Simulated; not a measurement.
Tc (dhcp (α-La type)), relaxed and computed with several functionals (plane waves, PAW).

| functional | a (Å) | c (Å) | V (Å³/atom) |
|---|---|---|---|
| PBE | 2.751 | 8.814 | 14.45 |
| r²SCAN | 2.736 | 8.771 | 14.21 |
| r²SCAN+D4 | [?] | [?] | [?] |
| LDA | 2.709 | 8.670 | 13.78 |
| PBEsol | 2.724 | 8.723 | 14.01 |
| PBE+D3(BJ) | 2.729 | 8.744 | 14.10 |

Question: Some entries are withheld; supply them.

Answer: 
- r²SCAN+D4, a (Å): 2.730
- r²SCAN+D4, c (Å): 8.754
- r²SCAN+D4, V (Å³/atom): 14.13

Not the usual ambient phase: Tc, dhcp (α-La type). All cells were relaxed under the symmetry of their starts (and spin orders); stability against distortions was not tested throughout. Rows with no word on spin ran without spin polarisation. Scalar-relativistic: spin–orbit coupling is off unless named, which matters more the heavier the elements.

Potentials: the later of the program's two PAW sets.

The program is a plane-wave DFT code.
